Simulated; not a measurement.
LiNbSe2:
```xyz
8
Lattice="3.4744 0.0000 0.0000 -1.7372 3.0089 0.0000 0.0000 0.0000 13.2456" Properties=species:S:1:pos:R:3 pbc="T T T"
Se     0.0000     2.0060     8.2690
Nb     0.0000     0.0000     9.9342
Se     0.0000     2.0060    11.5994
Li     0.0000     0.0000     0.0000
Se     1.7372     1.0030     1.6462
Nb     0.0000     0.0000     3.3114
Se     1.7372     1.0030     4.9766
Li     0.0000     0.0000     6.6228
```

Relaxed with PBE+D3(BJ). Special points in fractions of this cell's reciprocal vectors: Γ (0.000, 0.000, 0.000); M (0.500, 0.000, 0.000); K (0.333, 0.333, 0.000); A (0.000, 0.000, 0.500); L (0.500, 0.000, 0.500); H (0.333, 0.333, 0.500).

List the band energies nearest the valence-band maximum at these points for plane-wave PAW PBE+D3(BJ).

In eV from the valence-band maximum; about four levels below and three above (degenerate sets whole), none deeper than 8.9 eV; points with the same levels are listed once.

```
k                                below                above
-  -----------------------------------  -------------------
Γ         -2.07 -2.07 -2.00 -0.99 0.00  1.69 1.69 1.79 1.79
M        -2.50 -2.50 -2.07 -1.55 -1.14       1.78 1.85 1.93
K              -3.43 -3.43 -0.36 -0.36  1.13 1.14 1.62 1.62
A  -2.08 -2.08 -2.08 -2.08 -0.30 -0.30  1.72 1.72 1.72 1.72
L              -2.27 -2.27 -1.26 -1.26  1.80 1.80 1.83 1.83
H              -3.32 -3.32 -0.33 -0.33  1.13 1.13 1.34 1.34
```

Space group P6_3/mmc. The cell is a constructed one: a structure type filled with these elements; the Crystallography Open Database copy checked does not list it. Its standing as an ambient phase is unchecked. The PBE+D3(BJ) relaxation kept the symmetry of its start; of distortions, only those at the zone centre were tested. The run is not spin-polarised. Scalar-relativistic: spin–orbit coupling is off unless named, which matters more the heavier the elements.

Potentials: the later of the program's two PAW sets.
